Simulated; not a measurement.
Consider the following.

NiH₂O₂:
```xyz
10
Lattice="3.0738 0.0000 0.0000 -1.5369 2.6620 0.0000 0.0000 0.0000 8.4472" Properties=species:S:1:pos:R:3 pbc="T T T"
Ni     0.0000     0.0000     0.0000
H      0.0000     1.7747     2.2666
H      1.5369     0.8873     1.9570
O      0.0000     1.7747     3.2504
O      1.5369     0.8873     0.9732
Ni     0.0000     0.0000     4.2236
H      0.0000     1.7747     6.4902
H      1.5369     0.8873     6.1806
O      0.0000     1.7747     7.4740
O      1.5369     0.8873     5.1968
```
The run is spin-polarised.

This is the LDA-relaxed structure.

Task: All from LDA in a plane-wave PAW code, unless another level is named. Predict the magnetic order.

Result: antiferromagnetic.

Task: What about the Born charges (a third of the trace)?

Result: Ni +1.72, H +0.51, O -1.37 e.

Task: And the electronic dielectric constant ε∞ (DFPT)?

Result: 6.61 (xx = yy), 5.31 (zz).

Task: Next, the Bader charges?

Result: Ni +1.15, H +0.58, O -1.16 e.

Space group P-3m1. The workflow started from a Materials Project entry (that database holds measured and hypothetical structures alike); the Crystallography Open Database copy checked does not list it. Its standing as an ambient phase is unchecked. The cell was relaxed with LDA under the symmetry of its start, as lowered by the spin order; whether a distortion lowers the energy is not shown. Magnetic state: antiferromagnetic, chosen from 5 collinear starts compared on coarse meshes (ties went to the first, and starts can fall back to one state), not a proven ground state. No Hubbard U is applied. A crystal of weakly bound layers computed without a dispersion correction: the cell and the soft elastic constants depend strongly on that.

Potentials: the later of the program's two PAW sets.
